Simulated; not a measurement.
A comparison from first-principles data. A cold calorimeter or bolometer resolves small energies when its absorber holds little heat, and in an insulator that falls as (T/Θ)³.

Si serves as the reference. A cube of 10 mm edge at 0.1 K; all rows have a gap at this level.

Where the numbers come from: Debye temperature: PBE, elastic tensor, Hill average; volume per atom, density: PBE, relaxed cell.

Model phases, started by placing the elements on a structure type or from a typed cell, with no claim that they are known: 4H-AlN. Runs started from generated or typed cells of the structure named: Si; 3C-SiC. Spin–orbit coupling is left out unless named.

| crystal | Debye temperature (K) | V (Å³/atom) | density (g/cm³) |
|---|---|---|---|
| Si (diamond type), reference | 630 | 20.46 | 2.28 |
| MgH2 (rutile) | 740 | 10.25 | 1.42 |
| 4H-AlN | 922 | 10.66 | 3.19 |
| LiNbO3 | 522 | 10.90 | 4.51 |
| Ge3N4 (P6₃/m) | 560 | 12.73 | 5.10 |
| 3C-SiC | 1150 | 10.50 | 3.17 |

The figures follow from the printed values by these rules: C per volume = 1944 J/(K·mol)(T/Θ)³/(0.6022 V) = 3228 (T/Θ)³/V; thermodynamic noise = √(k_B T² C_total); relative noise = noise/noise_ref.

### Question
Compute C, noise and relative noise for MgH2, showing the steps.

### Answer

C = 3228 × (0.1/740)³/10.25 = 7.772e-10 J/K per cm³; noise: 0.1 × √(1.3806×10⁻²³ × 7.772e-10 × 1.00)/1.602×10⁻¹⁹ = 64.66 eV; relative noise: 64.66/58.26 = 1.11.

### Question
Which order results for relative noise (lowest first)?

### Answer
The same steps for every row:

```csv
crystal,C (J/K per cm³),noise (eV),noise (relative)
"Si (diamond type), reference",6.310e-10,58.26,1.00
MgH2 (rutile),7.772e-10,64.66,1.11
4H-AlN,3.864e-10,45.59,0.78
LiNbO3,2.082e-9,105.8,1.82
Ge3N4 (P6₃/m),1.444e-9,88.14,1.51
3C-SiC,2.021e-10,32.97,0.57
```

By relative noise (lowest first): 3C-SiC (0.57 ± 0.052), 4H-AlN (0.78 ± 0.072), Si (1.00 ± 0.092) ≈ MgH2 (1.11 ± 0.10), Ge3N4 (1.51 ± 0.14), LiNbO3 (1.82 ± 0.17). The ± follows from allowances picked for this note (Debye temperature 6 %, volume per atom 4 %), carried to first order and added in quadrature, each row's own inputs moving alone; ≈ joins neighbours closer than their two ± added in quadrature. 2 of the 5 others clearly beat the reference on this figure.

### Question
How does Debye temperature go with density in this set, and what is the usual reason?

### Answer
The usual expectation is that Debye temperature falls with density (dense absorbers stop radiation well, but heavy atoms slow sound and lower Θ). These rows show that weakly (rank correlation −0.49 over 6 rows).

Θ comes from averaged elastic constants. Free carriers, two-level defects, nuclear spins and metal films add heat capacity that the Debye law lacks. Where several phases of a formula are at hand, those over 0.1 eV/atom above the lowest were not drawn (by r²SCAN where it compared them, else by the largest value; a layered or molecular lowest phase counts only with a dispersion term); other phases could lie lower still. The rows are a sample and no shortlist: familiar crystals first, some related and some not, whatever their agreement with measurement; tables with many equal figures were not kept. Limits of the draw: gap over 1 eV but for Si, Ge and GaAs, no magnets; for moduli and speeds, an anisotropy index under 2.5, no layered crystals; no unfamiliar magnets, and cubic perovskites only if shown or known to be stable. As a rule kept out of such tables: 4f compounds, open-shell compounds run without a Hubbard term, cells found unstable in the tests at hand, cells close to a higher symmetry, and runs set to a pressure or over 12 % in volume from the crystal's fullest run.
